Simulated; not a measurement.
TiO₂ in space group Pbca (No. 61; Ti on 8c, O on 8c, O on 8c), plane-wave PAW PBEsol. The conduction-band minimum lies at Γ, with 1 equivalent valley. Second derivatives d²E/dk² of the lowest band at one valley (eV·Å²), along Cartesian directions:

```
direction  d²E/dk²
---------  -------
[100]        1.493
[010]       0.7202
[001]        13.38
[110]        1.106
[101]        7.438
[011]        7.050
```

Question: Find the principal effective masses, the density-of-states mass and the conductivity mass.

Answer: Off-diagonal terms follow from H_xy = H[110] − (H_xx + H_yy)/2, and m*/mₑ = 7.620 eV·Å² over each eigenvalue: 0.57, 5.1, 11. One valley's DOS mass (m₁m₂m₃)^(1/3) = 3.1, conductivity mass 3/(Σ 1/mᵢ) = 1.5 mₑ.

Question: What effective density of states Nc follows at 300 K for parabolic valleys?

Answer: Nc = 2.509e19 × 1 × (3.1)^(3/2) ≈ 1.4e20 cm⁻³.

Symmetry was held in the PBEsol relaxation. The run is not spin-polarised.

Potentials: the earlier of the program's two PAW sets. The files were generated under PBE; for other functionals the program regenerates the frozen cores, and for LDA and PBEsol the local potential too.

Edges and masses are those of Kohn–Sham bands, whose gap is no quasiparticle gap.
